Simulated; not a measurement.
Input:

Input:
```yaml
crystal:
  lattice:
    - [3.5042861745, 0.0, 0.0]
    - [0.0, 3.5042861745, 0.0]
    - [0.0, 0.0, 7.8667579583]
  atoms:
    - { symbol: Ta, position: [0.5, 0.0, 0.255090371] }
    - { symbol: Ta, position: [0.0, 0.5, 0.744909629] }
    - { symbol: Si, position: [0.0, 0.0, 0.0] }
    - { symbol: Si, position: [0.5, 0.5, 0.0] }
    - { symbol: As, position: [0.5, 0.0, 0.6117403487] }
    - { symbol: As, position: [0.0, 0.5, 0.3882596513] }
kpoints:
  mp_grid: { grid: [12, 12, 5] }
hamiltonian:
  xc: r2scan
  pseudopotentials: { paw: { folder: ./paw }, kind: paw }
scf:
  occupations: { method: gaussian, width: 0.05 }
relax:
  f_tol: 0.01
  max_steps: 60
  cell: { stress_tol: 0.015 }
output: { eigenvalues: true }
```

Output (shortened):

```
Pseudopotential: Ta, paw, valence charge 13
Pseudopotential: Si, paw, valence charge 4
Pseudopotential: As, paw, valence charge 15
Functional definition: r2SCAN
Crystal: 6 atoms, lattice volume = 96.604 Å³
Basis set: ecut = 500 eV, 2421 PW (Γ), exchange–correlation on 108×108×240 points (64 copies of the dense FFT grid, shifted against one another)
Bands: 39, of which v1, the nominal top of the filled ones, is band 32 counted from 1 (31 counted from 0)
Symmetry: 16 space group operations
Space group: P4/nmm (ITA 129), of the structure as read, at distance tolerance 4.6e-5 Å
k-points: 84 of 720
SCF 1 converged in 10 iterations: F = -30900.937427 eV  dr2 = 2.28e-8
relax step   1: F+E_penalty+E_count = -30900.93742653 eV  Δ(F+E_penalty+E_count) = +0.000e0 eV  max|allowed force component| = 4.060e-2 eV/Å  Δτ_max = 0.0000 Å  P = -0.114 GPa  Ω = 96.604 Å³  (10 SCF iters, dr2 threshold 1.00e-7 eV, accepted)
Crystal: 6 atoms, lattice volume = 96.633 Å³
Basis set: ecut = 500 eV, 2413 PW (Γ), exchange–correlation on 108×108×240 points (64 copies of the dense FFT grid, shifted against one another)
SCF 2 converged in 7 iterations: F = -30900.937643 eV  dr2 = 1.81e-8
relax step   2: F+E_penalty+E_count = -30900.93764326 eV  Δ(F+E_penalty+E_count) = -2.167e-4 eV  max|allowed force component| = 4.892e-2 eV/Å  Δτ_max = 0.0064 Å  P = -0.124 GPa  Ω = 96.633 Å³  energy of the carried Pulay correction = -5.528e-6 eV  (7 SCF …
Crystal: 6 atoms, lattice volume = 96.557 Å³
SCF 3 converged in 5 iterations: F = -30900.937935 eV  dr2 = 2.17e-7
relax step   3: F+E_penalty+E_count = -30900.93793499 eV  Δ(F+E_penalty+E_count) = -2.917e-4 eV  max|allowed force component| = 3.828e-3 eV/Å  Δτ_max = 0.0029 Å  P = -0.002 GPa  Ω = 96.557 Å³  energy of the carried Pulay correction = +9.113e-6 eV  (5 SCF …
Crystal: 6 atoms, lattice volume = 96.556 Å³
SCF 4 converged in 6 iterations: F = -30900.937936 eV  dr2 = 5.61e-10
relax step   4: F+E_penalty+E_count = -30900.93793580 eV  Δ(F+E_penalty+E_count) = -8.117e-7 eV  max|allowed force component| = 3.926e-3 eV/Å  Δτ_max = 0.0004 Å  P = -0.007 GPa  Ω = 96.556 Å³  energy of the carried Pulay correction = +9.286e-6 eV  (6 SCF …
Crystal: 6 atoms, lattice volume = 96.553 Å³
SCF 5 converged in 6 iterations: F = -30900.937937 eV  dr2 = 2.15e-10
relax step   5: F+E_penalty+E_count = -30900.93793701 eV  Δ(F+E_penalty+E_count) = -1.208e-6 eV  max|allowed force component| = 2.687e-3 eV/Å  Δτ_max = 0.0002 Å  P = +0.001 GPa  Ω = 96.553 Å³  energy of the carried Pulay correction = +9.851e-6 eV  (6 SCF …
Crystal: 6 atoms, lattice volume = 96.553 Å³
SCF 6 converged in 6 iterations: F = -30900.937923 eV  dr2 = 1.54e-12
relax step   6: F+E_penalty+E_count = -30900.93792338 eV  Δ(F+E_penalty+E_count) = +1.363e-5 eV  max|allowed force component| = 2.688e-3 eV/Å  Δτ_max = 0.0000 Å  P = +0.001 GPa  Ω = 96.553 Å³  stress off target by 8.52e-3 GPa  SCF on the basis re-selected at …
SCF converged after 6 iterations
Stability not checked: this state was not tested for a lower state beside it, because too few of the mixer's solves of this state at the end of the SCF gave a …
Free energy (F): -30900.937923 eV
Harris-Foulkes:  -30900.937923 eV  (|F-HF|=1.82e-11)
Internal energy: -30900.935674 eV  (E = F + TS)
E sigma→0 (E₀):  -30900.936798 eV
Entropy (-TS):   -0.002250 eV (-0.375 meV/atom)
Fermi energy:    15.219629 eV
--- Per-component energies (eV) ---
  E_band       = -626.449248
  E_kinetic    = 1074.795948
  E_local      = -5943.631307  (includes V_loc(G=0)·N_el)
  E_nonlocal   = -763.314423
  E_hartree    = 3107.069023
  E_xc         = -854.226814
  E_vxc        = -786.182222  (∫ρ·V_xc dr)
  E_paw        = -21752.772452  (= ΣΔE_a)
  E_vpaw       = -460.582892  (= ΣTr[D̂ρ^β])
  E_aug_tail   = 0.000196  (compensation charges beyond the density's cutoff)
  E_vtau       = 38.327371  (kinetic-family band-sum trace: ∫τ·v_τ [+ j·A + Jᵃ·Aᵃ] dr)
  E_ewald      = -5764.275114
  E_core_change = -4.580730  (= ΣΔE_core)
  E_smearing   = -0.002250  (= −TS)
  E_closure    =  0.000000  (closes the sum)
  Σ components = -30900.937923   (vs F -30900.937923, Δ=0.00e0)
--- Forces (eV/Å), atoms counted from 1 ---
  atom   1  Ta     0.00000000     0.00000000     0.00268826
  atom   2  Ta     0.00000000     0.00000000    -0.00268826
  atom   3  Si     0.00000000     0.00000000     0.00000000
  atom   4  Si     0.00000000     0.00000000     0.00000000
  atom   5  As     0.00000000     0.00000000     0.00129606
  atom   6  As     0.00000000     0.00000000    -0.00129606
  max |Σ_I F_I| component: 1.04e-17 eV/Å
--- Stress (GPa, compression-positive) ---
       -0.002681       0.000000       0.000000
        0.000000      -0.002681       0.000000
        0.000000       0.000000       0.008524
  P = ⅓ Tr σ = 0.0011 GPa (0.011 kbar)
--- Band table (eV; the first three rows and the last of 84) ---
  k-point 0: bands = ["-54.8433", "-54.8431", "-21.3975", "-21.3795", "-21.3795", "-21.3778", "-21.3687", "-21.3687", "-21.3662", "-21.3591", "-21.3542", "-21.3538", "-20.7233", "-20.6915", "-20.6915", "-20.6809", "-20.6809", "-20.6679", "0.3686", "2.5094", …
  k-point 1: bands = ["-54.8432", "-54.8431", "-21.3977", "-21.3795", "-21.3795", "-21.3778", "-21.3687", "-21.3687", "-21.3662", "-21.3591", "-21.3542", "-21.3538", "-20.7201", "-20.6912", "-20.6912", "-20.6812", "-20.6812", "-20.6710", "0.4586", "2.0912", …
  k-point 2: bands = ["-54.8432", "-54.8431", "-21.3980", "-21.3795", "-21.3795", "-21.3778", "-21.3687", "-21.3687", "-21.3662", "-21.3591", "-21.3542", "-21.3538", "-20.7136", "-20.6906", "-20.6906", "-20.6818", "-20.6818", "-20.6772", "0.6707", "1.5833", …
  k-point 83: bands = ["-54.8356", "-54.8356", "-21.4030", "-21.4030", "-21.3968", "-21.3968", "-21.3861", "-21.3861", "-21.3549", "-21.3549", "-21.3481", "-21.3481", "-20.7928", "-20.7928", "-20.7788", "-20.7788", "-20.6472", "-20.6472", "3.8170", "3.8170", …
--- Relaxed structure (5 steps of the walk, 5 accepted, 1 SCFs on fresh bases) ---
  F+E_penalty+E_count = -30900.93792338 eV   max|allowed force component| = 2.688e-3 eV/Å   (the final SCF, on the basis selected at the relaxed cell)
  cell:  # Å, volume = 96.5529 Å³
    - [3.5012187883081003, 0.0, 0.0]
    - [0.0, 3.5012187883081003, 0.0]
    - [0.0, 0.0, 7.876384253387959]
  atoms:
    - { symbol: Ta, position: [0.5, 0.0, 0.25466152568663303] }
    - { symbol: Ta, position: [0.0, 0.5, 0.7453384743133669] }
    - { symbol: Si, position: [0.0, 0.0, 0.0] }
    - { symbol: Si, position: [0.5, 0.5, 0.0] }
    - { symbol: As, position: [0.5, 0.0, 0.6122989375321958] }
    - { symbol: As, position: [0.0, 0.5, 0.3877010624678043] }
```

Cost: about 6 core-minutes (a rough figure) on shared cores.

The workflow started from a Materials Project entry (that database holds measured and hypothetical structures alike); the Crystallography Open Database files this formula in space group No. 129, but the cells were not matched. Its standing as an ambient phase is unchecked. Symmetry was held in the r²SCAN relaxation; whether a distortion lowers the energy is not shown. No spin polarisation was allowed. Scalar-relativistic: spin–orbit coupling is off unless named, which matters more the heavier the elements.

Potentials: the earlier of the program's two PAW sets. The files were generated under PBE; for other functionals the program regenerates the frozen cores, and for LDA and PBEsol the local potential too.

The program is a plane-wave DFT code.
